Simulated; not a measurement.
An input:

Input:
```yaml
crystal:
  lattice:
    - [4.2719777399, 0.0, 0.0]
    - [-2.1359888699, 3.6996412472, 0.0]
    - [0.0, 0.0, 5.2568957616]
  atoms:
    - { symbol: Ba, position: [0.0, 0.0, 0.0009391675] }
    - { symbol: Ga, position: [0.6666666667, 0.3333333333, 0.5429985346] }
    - { symbol: Si, position: [0.3333333333, 0.6666666667, 0.4576834609] }
    - { symbol: H, position: [0.6666666667, 0.3333333333, 0.872078837] }
kpoints:
  mp_grid: { grid: [6, 6, 4] }
  band_path:
    path:
      - [[0.0, 0.0, 0.0], [0.5, 0.0, 0.0], [0.3333333333, 0.3333333333, 0.0], [0.0, 0.0, 0.0], [0.0, 0.0, 0.5], [0.5, 0.0, 0.5], [0.3333333333, 0.3333333333, 0.5], [0.0, 0.0, 0.5]]  # Γ-M-K-Γ-A-L-H-A
      - [[0.5, 0.0, 0.5], [0.5, 0.0, 0.0]]  # L-M
      - [[0.3333333333, 0.3333333333, 0.5], [0.3333333333, 0.3333333333, 0.0]]  # H-K
      - [VBM, CBM]
    npoints: 8
hamiltonian:
  xc: r2scan
  pseudopotentials: { kind: paw }
magnetization: { noncollinear: true, spin_orbit: true }
scf:
  n_extra_bands: 12
  convergence: { dr2_threshold: 0.0000000001 }
  occupations: { method: gaussian, width: 0.01 }
checkpoint: { write: soc.run }
output: { eigenvalues: true }
```

Q: How many symmetry operations and irreducible k-points will the run report?

A: 6 operations, 24 of 144 k-points.

Q: With a cutoff of 500 eV, how many plane waves at Γ?

A: 2149.

It took roughly 5 core-minutes on shared server cores.

Space group P3m1. The first step of the workflow began from a Materials Project structure, measured or hypothetical; the Crystallography Open Database files this formula in space group No. 156, but the cells were not matched. Whether it is the stable phase at ambient conditions was not checked. The r²SCAN relaxation kept the symmetry of its start; whether a distortion lowers the energy is not shown.

Potentials: the later of the program's two PAW sets.

The program is a plane-wave DFT code.
